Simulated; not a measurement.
A comparison from first-principles data. When phonons scatter at every half wavelength, the thermal conductivity falls to a floor that sound speeds and atom density alone fix.

The yardstick is α-quartz SiO2. High-temperature limit of the Cahill–Pohl model. A layer 5 nm thick carries 2 GW/m².

Where the numbers come from: v_l, v_t, Young's modulus: r²SCAN, elastic tensor, Hill average; volume per atom: r²SCAN, relaxed cell; gap: r²SCAN.

Started from generated or typed cells, with no claim that the phase is known: 4H-BN. Runs started from generated or typed cells of the structure named: AlN. Not checked to be the ambient phase: SiC (P6₃mc, hP16); 6H-ZnS. Over 15 meV/atom above the lowest phase of their formula at hand: 4H-BN (68 meV/atom above a layered BN, by r²SCAN without a dispersion term; the binding between layers is thus poorly described, and this figure doesn't settle which phase is stable). Spin–orbit coupling is left out unless named; it moves the gap of SrO by under 0.05 eV.

| crystal | v_l (km/s) | v_t (km/s) | V (Å³/atom) | Young's modulus (GPa) | E_g (eV) |
|---|---|---|---|---|---|
| SiC (P6₃mc, hP16) | 12.43 | 7.93 | 10.33 | 469 | 2.13 |
| Li2O (anti-fluorite) | 9.53 | 6.05 | 7.97 | 177 | 5.77 |
| 4H-BN | 16.31 | 10.75 | 5.89 | 903 | 6.08 |
| AlN (wurtzite) | 10.89 | 6.37 | 10.40 | 329 | 4.88 |
| 6H-ZnS | 5.52 | 2.94 | 19.57 | 92.9 | 2.73 |
| SrO (rock salt) | 5.88 | 3.46 | 17.17 | 148 | 3.80 |
| α-quartz SiO2, reference | 6.07 | 4.09 | 12.62 | 95.7 | 6.60 |

The figures follow from the printed values by these rules: κ_min = k_B n^(2/3)(v_l + 2v_t)/2.48 = 0.5567 (v_l + 2v_t)/V^(2/3); drop = flux × thickness/κ_min; relative value = κ_min/κ_min,ref.

Task: Compute κ_min, temperature drop and relative κ_min for SiC (P6₃mc, hP16), showing the steps.

Result: 
1. κ_min = 0.5567 × (12.43 + 2 × 7.93)/10.33^(2/3) = 3.320 W/(m·K)
2. temperature drop: 2 GW/m² × 5 nm/3.320 = 3.0 K
3. relative κ_min: 3.320/1.464 = 2.27

Task: Put the candidates in order of relative κ_min, lowest first.

Result: The same steps for every row:

```tsv
crystal	κ_min (W/(m·K))	temperature drop (K)	κ_min (relative)
SiC (P6₃mc, hP16)	3.320	3.0	2.27
Li2O (anti-fluorite)	3.018	3.3	2.06
4H-BN	6.454	1.5	4.41
AlN (wurtzite)	2.761	3.6	1.89
6H-ZnS	0.874	11	0.60
SrO (rock salt)	1.071	9.3	0.73
α-quartz SiO2, reference	1.464	6.8	1.00
```

In order of relative κ_min, lowest first: 6H-ZnS (0.60 ± 0.013), SrO (0.73 ± 0.016), α-quartz SiO2 (1.00 ± 0.022), AlN (1.89 ± 0.042), Li2O (2.06 ± 0.046), SiC (P6₃mc, hP16) (2.27 ± 0.051), 4H-BN (4.41 ± 0.099). The ± follows from allowances picked for this note (v_l 3 %, v_t 3 %, volume per atom 1 %), carried to first order and added in quadrature, each row's own inputs moving alone; ≈ joins neighbours closer than their two ± added in quadrature. On this figure 2 of 6 candidates do clearly better than the reference.

Task: How does κ_min vary with Young's modulus across these crystals?

Result: κ_min rises with Young's modulus in these rows (rank correlation 0.93 over 7 rows). The usual reason: stiff bonds mean fast sound.

κ_min estimates the floor for disordered forms near or above the Debye temperature; it is no prediction for the crystal, which as a rule conducts more, and far more where bonds are stiff. Only crystals with gaps over 1.2 eV at this level were drawn, so that electrons carry little heat when undoped. Where several phases of a formula are at hand, those over 0.1 eV/atom above the lowest were not drawn (by r²SCAN where it compared them, else by the largest value; a layered or molecular lowest phase counts only with a dispersion term); other phases could lie lower still. Crystals of Pb, Bi, Tl or Hg, those whose gap spin–orbit coupling moves by over 0.3 eV, and those of Te, I or Sb with no such test at hand were not drawn. Values belong to the structures named, which need not be the stable ones; other polymorphs differ. The rows are a sample and no shortlist: familiar crystals first, some related and some not, whatever their agreement with measurement; tables with many equal figures were not kept. Limits of the draw: no hydrogen; for moduli and speeds, an anisotropy index under 2.5, no layered crystals; no unfamiliar magnets, and cubic perovskites only if shown or known to be stable. As a rule kept out of such tables: 4f compounds, open-shell compounds run without a Hubbard term, cells found unstable in the tests at hand, cells close to a higher symmetry, and runs set to a pressure or over 12 % in volume from the crystal's fullest run.
